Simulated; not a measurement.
# Formation energy of AcAs (PtS-type structure)

Method: PBEsol, scalar-relativistic; no spin polarisation; PAW, 600 eV, Γ-centred 6×6×6 mesh, 0.05 eV Gaussian smearing; PAW files: the program's generated set soft_2.

This is a trial structure made by placing the elements on a prototype's sites, so it needn't be the stable form.

It takes space group P4_2/mmc (No. 131, tetragonal). Conventional cell: a = 5.409 Å, b = 5.409 Å, c = 5.755 Å, α = 90.00°, β = 90.00°, γ = 90.00°. Ac (site symmetry mmm) has 4 As at 3.06 Å as nearest neighbours. As (site symmetry -4m2) has 2 As at 2.88 Å and 4 Ac at 3.06 Å as nearest neighbours. (Neighbours are counted to 15 % beyond the shortest distance.)

The elements were computed in their standard states with the same datasets, cutoff and functional (metals past bismuth relaxed, though not below 94.5 % of their measured volumes, the rest of the way estimated from pressure and bulk modulus). Absolute energies hang on the potentials; compare differences alone.

Energy of the relaxed cell (4 atoms, smearing extrapolated to zero): -41344.807 eV. Elements, in eV/atom: Ac -15858.377, As -4813.024.

Q: What is the formation energy?

A: [-41344.807 − (2 × -15858.377 + 2 × -4813.024)] / 4 = -0.50 eV/atom, or -48 kJ per mole of atoms.

The value is for 0 K, without zero-point energy. A negative value shows stability against the elements alone, not against other compounds or structures.

For elements this heavy, spin–orbit coupling would shift levels and gaps; it isn't included here.

Wall-clock times with 4 atoms in the input, where recorded: PBEsol fixed-volume relaxation (4 runs), 13 to 20 s each; PBEsol single point, 25 s. They ran on 4 threads of Intel Xeon Platinum 8375C (Ice Lake). Launch command: `dft run input.yaml --threads 4 --pin off --max-ram 4096MiB --backend cpu --events-out ev --progress --plain --runs-dir out`. Each time covers all that its run computed. The hosts were shared, so the times are rough. The program was a development build.
